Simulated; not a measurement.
Sr₃BiN:
```
Sr3BiN
1.0
    5.17116     0.00000     0.00000
    0.00000     5.17116     0.00000
    0.00000     0.00000     5.17116
Sr Bi N
3 1 1
Direct
  0.50000   0.50000   0.00000
  0.00000   0.50000   0.50000
  0.50000   0.00000   0.50000
  0.00000   0.00000   0.00000
  0.50000   0.50000   0.50000
```

Relaxed with PBEsol. Special points in fractions of this cell's reciprocal vectors: Γ (0.000, 0.000, 0.000); X (0.000, 0.500, 0.000); M (0.500, 0.500, 0.000); R (0.500, 0.500, 0.500).

Task: List the band energies nearest the valence-band maximum at these points for the unnamed program at the PBEsol level (PAW).

Result: In eV from the valence-band maximum; about four levels below and three above (degenerate sets whole), none deeper than 8.9 eV; points with the same levels are listed once.

```csv
k,below,above
Γ,-0.93 -0.93 -0.93 0.00 0.00 0.00,0.20 0.20 0.47
X,-1.29 -1.29 -0.64 -0.64,1.44 1.71 1.85
M,-1.57 -1.55 -1.55 -0.93,2.10 2.87 2.87
R,-2.47 -2.47 -2.47 -1.60 -1.60 -1.60,1.86 1.86 1.86
```

Space group Pm-3m (anti-perovskite). The workflow started from a Materials Project entry (that database holds measured and hypothetical structures alike); the Crystallography Open Database copy checked does not list it. Whether it is the stable phase at ambient conditions was not checked. The PBEsol relaxation kept the symmetry of its start; its stability against distortions is not shown here. Spin–orbit coupling is left out wherever it is not named.

Potentials: the later of the program's two PAW sets.
